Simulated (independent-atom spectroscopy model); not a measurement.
Simulated: refractive index n = 1 − δ + i β from Henke atomic scattering factors, independent atoms; the tables cover 30 eV to 30 keV.

The intended calculation: NiRhF₆, density 4.924 g/cm³, photon energy 8047.8 eV.

Task: This was typed. What does the program do?

```yaml
formula: Ni6RhF
density: 4.924   # g/cm3
photon_energy: 8047.8   # eV
```

Result: It runs and returns δ = 1.360e-05, β = 4.554e-07. The atom counts were typed in reverse order, Ni₆RhF for NiRhF₆. The sound input gives δ = 1.427e-05 and β = 5.146e-07.
